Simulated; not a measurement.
Relaxed-ion elastic tensor of WO3 (ReO3 type, Pm-3m) in GPa (Voigt order), r²SCAN (plane waves, PAW); density 7.04 g/cm³, 13.68 Å³ per atom.

|  | 1 | 2 | 3 | 4 | 5 | 6 |
|---|---|---|---|---|---|---|
| 1 | 668 | 50.2 | 50.2 | 0.0 | 0.0 | 0.0 |
| 2 | 50.2 | 668 | 50.2 | 0.0 | 0.0 | 0.0 |
| 3 | 50.2 | 50.2 | 668 | 0.0 | 0.0 | 0.0 |
| 4 | 0.0 | 0.0 | 0.0 | 74.9 | 0.0 | 0.0 |
| 5 | 0.0 | 0.0 | 0.0 | 0.0 | 74.9 | 0.0 |
| 6 | 0.0 | 0.0 | 0.0 | 0.0 | 0.0 | 74.9 |

**Question.** Is the crystal mechanically stable?

**Answer.** Yes: the smallest eigenvalue of C is 74.9 GPa.

**Question.** Work out the Voigt, Reuss and Hill averages.

**Answer.** K_V = 256, K_R = 256, K_H = 256; G_V = 169, G_R = 107, G_H = 138 GPa.

**Question.** Give Young's modulus, Poisson's ratio, Pugh's ratio and the universal anisotropy index.

**Answer.** E = 9KG/(3K + G) = 351 GPa; ν = 0.27; K/G = 1.86 (ductile by the Pugh limit of 1.75); A_U = 5G_V/G_R + K_V/K_R − 6 = 2.84.

**Question.** Estimate the sound speeds and the Debye temperature.

**Answer.** v_l = √((K + 4G/3)/ρ) = 7910 m/s, v_t = √(G/ρ) = 4430 m/s, mean 4930 m/s; Θ = (h/k)(3n/4πV)^(1/3) v_m = 614 K.

**Question.** Give the Zener ratio and Young's modulus along [100], [110] and [111].

**Answer.** A = 2C44/(C11 − C12) = 0.24; 1/E = S11 − 2(S11 − S12 − S44/2)Γ with Γ = 0, 1/4, 1/3 gives 661, 247, 205 GPa.

**Question.** Solve the Christoffel equation for the three sound speeds along [100], [110], [111].

**Answer.** Eigenvalues of C_ijkl n_j n_l equal ρv². In km/s, slowest first: [100] 3.26, 3.26, 9.74; [110] 3.26, 6.63, 7.85; [111] 5.73, 5.73, 7.11.

The cell is a constructed one: a structure type filled with these elements; the Crystallography Open Database copy checked does not list it. COD files the formula under space group No. 2, 14, 62, 129, 130, 191, so this cell is another polymorph or a model. Its standing as an ambient phase is unchecked. The cell was relaxed with r²SCAN under the symmetry of its start; its stability against distortions is not shown here. The run is not spin-polarised. No Hubbard U is applied. Spin–orbit coupling is left out wherever it is not named.

Potentials: the later of the program's two PAW sets.
